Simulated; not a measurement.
HgS:
```cif
data_Hg3S3
_chemical_formula_sum 'Hg3 S3'
_space_group_name_H-M_alt 'P3221'
_space_group_IT_number 154
_space_group_name_Hall 'P 32 2"'
_cell_length_a 4.16168
_cell_length_b 4.16168
_cell_length_c 9.50325
_cell_angle_alpha 90.000
_cell_angle_beta 90.000
_cell_angle_gamma 120.000
loop_
_atom_site_label
_atom_site_type_symbol
_atom_site_symmetry_multiplicity
_atom_site_Wyckoff_symbol
_atom_site_fract_x
_atom_site_fract_y
_atom_site_fract_z
_atom_site_occupancy
Hg1 Hg 3 a 0.28653 0.28653 0.00000 1
S1 S 3 b 0.50127 0.50127 0.50000 1
```

Relaxed at zero pressure with PBE+D3(BJ) in a plane-wave PAW code.

The volume is lowered by 6 % and shape and atoms relax at that volume. What pressure results, and how do the axes share the change?

1.8 GPa; a -2.6 %, b -2.6 %, c -1.0 %; the energy rises by 7 meV/atom.

The gap sampled on the k-mesh is 1.27 eV before. And after?

1.04 eV.

Give the new structure.


Space group P3₂21 (No. 154); a = b = 4.055 Å, c = 9.409 Å, α = β = 90.00°, γ = 120.00°

| atom | site | symmetry | x | y | z |
|---|---|---|---|---|---|
| Hg | 3a | .2. | 0.3077 | 0.3077 | 0.0000 |
| S | 3b | .2. | 0.4809 | 0.4809 | 0.5000 |

The phase is kept; no other phase was compared at this pressure.

Space group P3_221. The cell was relaxed with PBE+D3(BJ) under the symmetry of its start; of distortions, only those at the zone centre were tested. Spin–orbit coupling is left out wherever it is not named.

Potentials: the later of the program's two PAW sets.
